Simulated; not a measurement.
A starting guess for Ga2Cu:

```xyz
3
Lattice="2.8300 0.0000 0.0000 0.0000 2.8300 0.0000 0.0000 0.0000 5.8390" Properties=species:S:1:pos:R:3 pbc="T T T"
Ga     1.4150     1.4150     1.7225
Ga     1.4150     1.4150     4.1165
Cu     0.0000     0.0000     0.0000
```

What pressure and largest force component does r²SCAN (plane waves, PAW) find here?

-3.1 GPa and 1.05 eV/Å.

Cell and atoms are relaxed under the start's symmetry. What changes?

The volume shrinks by 2.8 % and the energy changes by -29 meV/atom; space group P4/mmm. Structure at the end of this first relaxation, on a coarse k-mesh:
```xyz
3
Lattice="2.8177 0.0000 0.0000 0.0000 2.8177 0.0000 0.0000 0.0000 5.7281" Properties=species:S:1:pos:R:3 pbc="T T T"
Ga     1.4088     1.4088     1.6193
Ga     1.4088     1.4088     4.1089
Cu     0.0000     0.0000     0.0000
```

The workflow started from an entry of the Crystallography Open Database (COD). Its standing as an ambient phase is unchecked. The r²SCAN relaxation kept the symmetry of its start; whether a distortion lowers the energy is not shown. No spin polarisation was allowed.

Potentials: the later of the program's two PAW sets.
